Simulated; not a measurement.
Question: LiAg (CsCl type, space group No. 221) is relaxed with plane-wave PAW PBE. What lattice parameters of the conventional cell result?

Answer: a = 3.177 Å.

Space group Pm-3m (CsCl type). The workflow started from a Materials Project entry (that database holds measured and hypothetical structures alike); the Crystallography Open Database files this formula in space group No. 221, but the cells were not matched. Its standing as an ambient phase is unchecked. The PBE relaxation kept the symmetry of its start; its stability against distortions is not shown here. The run is not spin-polarised.

Potentials: the later of the program's two PAW sets.
